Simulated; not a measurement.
BaBiClO₂ in space group Cmcm (No. 63; Ba on 4c, Bi on 4c, Cl on 4c, O on 8e) at seven volumes, PBEsol (plane waves, PAW), shape and atoms relaxed at each. One row is withheld.

```json
[
 {"V (Å³/atom)": "19.452", "P (GPa)": "4.98", "gap on the k-mesh (eV)": "3.38"},
 {"V (Å³/atom)": "20.093", "P (GPa)": "2.95", "gap on the k-mesh (eV)": "3.34"},
 {"V (Å³/atom)": "20.734", "P (GPa)": "?", "gap on the k-mesh (eV)": "?"},
 {"V (Å³/atom)": "21.376", "P (GPa)": "0.00", "gap on the k-mesh (eV)": "3.26"},
 {"V (Å³/atom)": "22.017", "P (GPa)": "-1.05", "gap on the k-mesh (eV)": "3.22"},
 {"V (Å³/atom)": "22.658", "P (GPa)": "-1.88", "gap on the k-mesh (eV)": "3.18"},
 {"V (Å³/atom)": "23.300", "P (GPa)": "-2.55", "gap on the k-mesh (eV)": "3.16"}
]
```

Problem. Fit the shown pressures and predict the withheld one.

Solution. P = (3/2)B₀(x^(7/2) − x^(5/2))[1 + (3/4)(B′ − 4)(x − 1)] with x = (V₀/V)^(2/3). Least squares on the six rows gives V₀ = 21.377 Å³/atom, B₀ = 39.1 GPa, B′ = 6.42. At V = 20.734, x = 1.0206 and P = 1.32 GPa. The run itself gave 1.31 GPa.

Problem. Do the same for the gap.

Solution. A parabola in y = ln(V/V₀) gives E_g = 3.26 + (-1.2)y + (1)y² eV; at y = -0.0305 that is 3.30 eV. The run gave 3.30 eV.

The workflow started from a Materials Project entry (that database holds measured and hypothetical structures alike); the Crystallography Open Database copy checked does not list it. Whether it is the stable phase at ambient conditions was not checked. Symmetry was held in the PBEsol relaxation; whether a distortion lowers the energy is not shown. Scalar-relativistic: spin–orbit coupling is off unless named, which matters more the heavier the elements.

Potentials: the later of the program's two PAW sets.
